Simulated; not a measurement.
A decomposition energy, worked out: Ba2Br

These are results of DFT PBE, scalar-relativistic, plane waves, PAW, not measurements. Settings: cutoff 420 eV, Γ-centred meshes spaced at most about 0.3 Å⁻¹, and about 0.25 Å⁻¹ or finer for metals (2π included), Gaussian smearing. No spin polarisation.

Energies over the elements count from the elements' standard structures at the same level, with no fitted energy shifts. The references include crystalline Br.

All energies are static (0 K, no zero-point motion). In Ba2Br Fm-3m an odd number of electrons in the primitive cell allows no gap without spin; a larger cell or a magnetic state could open one. A magnetic state wasn't ruled out in cells without spin, among them Ba2Br Fm-3m. The reference form of Br is held partly by dispersion forces, which this level lacks.

A trial structure of Ba2Br (reached from: random cell; relaxed: space group Fm-3m (No. 225), a = 8.022 Å) has a formation energy of -0.766 eV/atom. At its composition the lowest mixture among the elements and 1 reference phase computed alike (others may be missing) consists of these:

| phase | source | ΔE_f (eV/atom) |
| --- | --- | --- |
| Ba (solid) | element | -0.001 |
| BaBr2 (Pnma) | Materials Project | -2.246 |

The lowest database cell of Ba (-0.001) lies slightly below the reference, hence the non-zero entry.

Problem. Write the balanced decomposition and find its energy per atom, per formula unit and per mole of formula units.

Solution. Balancing Ba and Br gives 2 Ba2Br → 3 Ba + BaBr2. The left side holds 6 atoms, and the products take 3/6 (Ba) and 3/6 (BaBr2) of them. The mixture therefore lies at 3/6 × (-0.001) + 3/6 × (-2.246) = -1.124 eV/atom. The reaction energy is -1.124 − (-0.766) = -0.358 eV/atom. Times 3 atoms that is -1.074 eV per Ba2Br, and times 96.485 it is -104 kJ per mole of Ba2Br. Decomposition is downhill, so the trial structure is unstable against this mixture.
